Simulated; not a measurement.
Input file for the program:

Input:
```yaml
crystal:
  lattice:
    - [3.8712645609, 0.0, 0.0]
    - [-1.9356322804, 3.3526134545, 0.0]
    - [0.0, 0.0, 7.1476085296]
  atoms:
    - { symbol: Ga, position: [0.0, 0.0, 0.0] }
    - { symbol: Ga, position: [0.0, 0.0, 0.5] }
    - { symbol: Sb, position: [0.3333333333, 0.6666666667, 0.25] }
    - { symbol: Sb, position: [0.6666666667, 0.3333333333, 0.75] }
kpoints:
  mp_grid: { grid: [12, 12, 6] }
  band_path:
    path:
      - [[0.0, 0.0, 0.0], [0.5, 0.0, 0.0], [0.3333333333, 0.3333333333, 0.0], [0.0, 0.0, 0.0], [0.0, 0.0, 0.5], [0.5, 0.0, 0.5], [0.3333333333, 0.3333333333, 0.5], [0.0, 0.0, 0.5]]  # Γ-M-K-Γ-A-L-H-A
      - [[0.5, 0.0, 0.5], [0.5, 0.0, 0.0]]  # L-M
      - [[0.3333333333, 0.3333333333, 0.5], [0.3333333333, 0.3333333333, 0.0]]  # H-K
    npoints: 12
basis: { xc_grid: 2 }
hamiltonian:
  xc: pbesol
  pseudopotentials: { paw: { folder: ./paw }, kind: paw }
scf:
  n_extra_bands: 8
  convergence: { dr2_threshold: 0.0000000001 }
  occupations: { method: gaussian, width: 0.05 }
checkpoint: { write: metal.run }
output:
  forces: true
  stress: true
  eigenvalues: true
  cutoff_correction: 700 eV
  dos:
    e_range: [-15.0, 12.0]
    de: 0.05
    nscf_kmesh: { grid: [19, 19, 9] }
    projected: { site_lists: { cell: [Ga, Sb] } }
```

Output (shortened):

```
Pseudopotential: Ga, paw, valence charge 13
Pseudopotential: Sb, paw, valence charge 15
Functional definition: PBEsol
Crystal: 4 atoms, lattice volume = 92.768 Å³
Basis set: ecut = 420 eV, 1835 PW (Γ), exchange–correlation on 54×54×96 points (8 copies of the dense FFT grid, shifted against one another)
Bands: 36, of which v1, the nominal top of the filled ones, is band 28 counted from 1 (27 counted from 0)
Symmetry: 24 space group operations
Space group: P63/mmc (ITA 194), of the structure as read, at distance tolerance 4.5e-5 Å
k-points: 76 of 864
SCF iter   1: F=—  HF=-20302.721311 eV  |F-HF|=—  |Δ(HF+E_count)|=         —  Δρ=2.45e-2  dr2=4.55e-1  ethr=3.10e-3  ⟨swp⟩=6.4  Hψ=11760  notcnv=0
preconditioner: auto → Kerker (q_TF=auto, 2.508 Å⁻¹)
SCF iter   2: F=—  HF=-20302.626368 eV  |F-HF|=—  |Δ(HF+E_count)|=   9.49e-2  Δρ=1.48e-2  dr2=1.76e-1  ethr=8.13e-4  ⟨swp⟩=2.0  Hψ=3754  notcnv=0  defer=210
SCF iter   3: F=—  HF=-20302.576132 eV  |F-HF|=—  |Δ(HF+E_count)|=   5.02e-2  Δρ=1.94e-3  dr2=5.48e-3  ethr=3.13e-4  ⟨swp⟩=3.1  Hψ=4000  notcnv=0  defer=210
SCF iter   4: F=—  HF=-20302.575666 eV  |F-HF|=—  |Δ(HF+E_count)|=   4.66e-4  Δρ=8.65e-4  dr2=7.44e-4  ethr=9.79e-6  ⟨swp⟩=2.4  Hψ=4001  notcnv=0  defer=210
SCF iter   5: F=—  HF=-20302.575776 eV  |F-HF|=—  |Δ(HF+E_count)|=   1.10e-4  Δρ=4.91e-4  dr2=1.76e-4  ethr=1.33e-6  ⟨swp⟩=2.1  Hψ=3667  notcnv=0  defer=210
SCF iter   6: F=—  HF=-20302.575606 eV  |F-HF|=—  |Δ(HF+E_count)|=   1.70e-4  Δρ=1.48e-4  dr2=2.52e-5  ethr=3.14e-7  ⟨swp⟩=2.0  Hψ=3877  notcnv=0  defer=210
SCF iter   7: F=—  HF=-20302.575604 eV  |F-HF|=—  |Δ(HF+E_count)|=   1.76e-6  Δρ=4.14e-5  dr2=1.69e-6  ethr=4.51e-8  ⟨swp⟩=2.0  Hψ=3907  notcnv=0  defer=210
SCF iter   8: F=—  HF=-20302.575603 eV  |F-HF|=—  |Δ(HF+E_count)|=   1.21e-6  Δρ=1.04e-5  dr2=1.26e-7  ethr=3.02e-9  ⟨swp⟩=2.0  Hψ=4686  notcnv=0  defer=210
SCF iter  11: F=-20302.575603 eV  HF=-20302.575603 eV  |F-HF|=0.00e0  |Δ(HF+E_count)|=  7.28e-12  Δρ=1.01e-7  dr2=1.14e-11  ethr=1.00e-12  ⟨swp⟩=10.4  Hψ=12189  notcnv=0
SCF 1 converged in 11 iterations: F = -20302.575603 eV  dr2 = 1.14e-11
NSCF: frozen V_eff on 111 k-points
NSCF: frozen V_eff on 200 k-points
SCF converged after 11 iterations
Free energy (F): -20302.575603 eV
Harris-Foulkes:  -20302.575603 eV  (|F-HF|=0.00e0)
Internal energy: -20302.574626 eV  (E = F + TS)
E sigma→0 (E₀):  -20302.575114 eV
Entropy (-TS):   -0.000977 eV (-0.244 meV/atom)
Estimated correction to a cutoff of 700 eV: -0.003863 eV
Fermi energy:    10.340413 eV
--- Per-component energies (eV) ---
  E_band       = -368.925050
  E_kinetic    = 550.284142
  E_local      = -5628.999498  (includes V_loc(G=0)·N_el)
  E_nonlocal   = 592.703888
  E_hartree    = 2962.684871
  E_xc         = -323.414116
  E_vxc        = -295.237565  (∫ρ·V_xc dr)
  E_paw        = -12831.117037  (= ΣΔE_a)
  E_vpaw       = -1513.045677  (= ΣTr[D̂ρ^β])
  E_aug_tail   = -0.000055  (compensation charges beyond the density's cutoff)
  E_ewald      = -5627.106489
  E_core_change = 2.389668  (= ΣΔE_core)
  E_smearing   = -0.000977  (= −TS)
  E_closure    = 0.000000  (closes the sum)
  Σ components = -20302.575603   (vs F -20302.575603, Δ=0.00e0)
  [band-id]    e_kinetic+e_local+e_nonlocal+2·e_hartree+e_vxc+e_vpaw+e_augmentation_tail = -368.925022   (vs E_band -368.925050, Δ=2.77e-5)
--- Forces (eV/Å), atoms counted from 1 ---
  atom   1  Ga     0.00000000     0.00000000     0.00000000
  atom   2  Ga     0.00000000     0.00000000     0.00000000
  atom   3  Sb     0.00000000     0.00000000     0.00000000
  atom   4  Sb     0.00000000     0.00000000     0.00000000
  max |Σ_I F_I| component: 0.0 eV/Å
--- Stress (GPa, compression-positive) ---
        0.000836       0.000000       0.000000
        0.000000       0.000836       0.000000
        0.000000       0.000000      -0.002798
  P = ⅓ Tr σ = -0.0004 GPa (-0.004 kbar)
--- Band table (eV; the first three rows and the last of 76) ---
  k-point 0: bands = ["-18.4244", "-18.4244", "-18.4244", "-18.4244", "-18.4105", "-18.4105", "-18.4058", "-18.4058", "-18.4039", "-18.4000", "-4.4478", "-4.4478", "-4.4451", "-4.4207", "-4.4207", "-4.4034", "-4.4034", "-4.3923", "-4.3923", "-4.3861", …
  k-point 1: bands = ["-18.4244", "-18.4244", "-18.4244", "-18.4244", "-18.4102", "-18.4102", "-18.4061", "-18.4061", "-18.4036", "-18.4002", "-4.4459", "-4.4459", "-4.4409", "-4.4224", "-4.4224", "-4.4028", "-4.4028", "-4.3931", "-4.3931", "-4.3898", …
  k-point 2: bands = ["-18.4245", "-18.4245", "-18.4244", "-18.4244", "-18.4093", "-18.4093", "-18.4070", "-18.4070", "-18.4029", "-18.4010", "-4.4408", "-4.4408", "-4.4295", "-4.4272", "-4.4272", "-4.4009", "-4.4009", "-4.4001", "-4.3954", "-4.3954", …
  k-point 75: bands = ["-18.4165", "-18.4165", "-18.4142", "-18.4142", "-18.4137", "-18.4137", "-18.4137", "-18.4137", "-18.3915", "-18.3915", "-4.4733", "-4.4733", "-4.4483", "-4.4483", "-4.3959", "-4.3959", "-4.3956", "-4.3956", "-4.3920", "-4.3920", …
```

Cost: roughly 80 core-seconds on shared cores.

Space group P6_3/mmc (NiAs type). The start of the workflow was typed in or built on a structure type; neither database checked (COD, Materials Project) lists it. It is not the phase usual at ambient conditions (space group No. 216). The cell was relaxed with PBEsol under the symmetry of its start; of distortions, only those at the zone centre were tested. Scalar-relativistic: spin–orbit coupling is off unless named, which matters more the heavier the elements.

Potentials: the earlier of the program's two PAW sets. The files were generated under PBE; for other functionals the program regenerates the frozen cores, and for LDA and PBEsol the local potential too.

The program is a plane-wave DFT code.
